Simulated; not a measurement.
AlB2-type AcSn₂

Computed with an electronic-structure code (plane waves, PAW, 600 eV cutoff): LDA, scalar-relativistic, no spin polarisation, 8×8×8 k-mesh, Gaussian smearing of 0.05 eV. The datasets are the program's generated set soft_2.

```yaml
crystal:
  lattice:
    - [4.98415, 0.00000, 0.00000]
    - [-2.49207, 4.31640, 0.00000]
    - [0.00000, 0.00000, 4.25733]
  atoms:
    - { symbol: Ac, position: [0.00000, 0.00000, 0.00000] }
    - { symbol: Sn, position: [0.33333, 0.66667, 0.50000] }
    - { symbol: Sn, position: [0.66667, 0.33333, 0.50000] }
```

The cell came from substitution into a structure type; no database entry of this phase was matched, which doesn't show that none exists.

The cell is relaxed to zero pressure at this level.

The cell has space group P6/mmm (read at 0.01 Å). In it the stress is 0.00, 0.00, 0.02, 0.00, 0.00, 0.00 GPa and the largest force component 0.000 eV/Å. Each change below starts from this cell, without further relaxation. Stress is in GPa, positive in compression, in the order xx, yy, zz, yz, xz, xy; energies are counted from the cell above and are free energies with the smearing's entropy, which match forces and stress in a metal.

What happens when atom 3 (Sn) is moved by 0.12 Å along x?

The energy changes by 35.0 meV per cell, and the force on it along the shift is -0.608 eV/Å (−F/u = 5.07 eV/Å²). Stress: 0.48, 0.22, 0.28, 0.00, 0.00, 0.95.
```
atom  Fx (eV/Å)      Fy     Fz
 Ac1      0.168  -0.028  0.000
 Sn2      0.441   0.080  0.000
 Sn3     -0.608  -0.052  0.000
```
In a harmonic crystal the energy would rise by −½F·u = ½ × 5.07 × 0.12² eV = 36.5 meV, close to the run's value; the rest is anharmonic or numerical.

What stress follows from an engineering strain of 2 % in xz, atoms carried along?

0.02, 0.04, 0.06, 0.00, -0.52, 0.00 GPa; the energy changes by 3.0 meV per cell.
The change of the stress over the strain gives a clamped-atom stiffness of about 26 GPa for this component.
In a harmonic crystal the energy would rise by V(½Cε² − σ₀ε), with σ₀ the stress of the unstrained cell, = 3.0 meV, which matches.

No spin–orbit coupling, a notable omission for heavy elements.

Cost: 3 timed runs behind this (LDA single point; inputs of 3 atoms) needed 24 to 36 s of wall time each, on 4 threads (processor not recorded). The program was a development build.
